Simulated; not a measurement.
The relaxed structure here is a generated cell of Sn: the first start was made by placing the elements on the sites of a structure type, and the end was not matched to a known phase here, so it may be hypothetical. Known forms of Sn include space group No. 141, 227.

One stationary structure of Sn. Space group P6₃/mmc (No. 194). Calculation: PBEsol (plane waves to 420 eV, PAW, scalar-relativistic).

```cif
data_Sn4
_chemical_formula_sum 'Sn4'
_space_group_name_H-M_alt 'P63/mmc'
_space_group_IT_number 194
_space_group_name_Hall '-P 6c 2c'
_cell_length_a 5.02400
_cell_length_b 5.02400
_cell_length_c 5.91964
_cell_angle_alpha 90.000
_cell_angle_beta 90.000
_cell_angle_gamma 120.000
loop_
_atom_site_label
_atom_site_type_symbol
_atom_site_symmetry_multiplicity
_atom_site_Wyckoff_symbol
_atom_site_fract_x
_atom_site_fract_y
_atom_site_fract_z
_atom_site_occupancy
Sn1 Sn 2 b 0.00000 0.00000 0.25000 1
Sn2 Sn 2 d 0.66667 0.33333 0.25000 1
```

| Property | Value |
|---|---|
| Volume per atom | 32.35 Å³ |
| Band gap | no gap (metallic) |
| Density of states at the Fermi level | about 0.53 states/eV/atom (0.05 eV Fermi–Dirac broadening, 11×11×8 k-mesh) |
| Shortest distances | Sn–Sn 2.90 Å |
| k-mesh | 11×11×8 |

Band energies at high-symmetry points (eV from the Fermi level; labels of this space group; no spin-orbit coupling), from −5 eV up to 1.7 eV:

```csv
point,energies
Γ,-4.24 -3.93 -2.03 -2.03 -1.85 -0.86 -0.86 1.43
M,-3.33 -3.14 -0.87 -0.82 -0.49 0.90 1.30
K,-2.96 -2.74 -2.74 -0.26 -0.26
A,-3.38 -3.38 -1.33 -1.33 -1.33 -1.33 -0.21 -0.21
L,-2.35 -2.35 -1.35 -1.35 1.33 1.33
H,-3.69 -3.69 1.30 1.30 1.55 1.55
```

No spin polarisation in the result.

The run could not lower the symmetry of its start; a shaken copy of this end point relaxes with PBEsol to Cmmm (No. 65) at a tolerance of 0.01 Å, P6/mmm (No. 191) at 0.1 Å, 0.31 eV/atom lower.
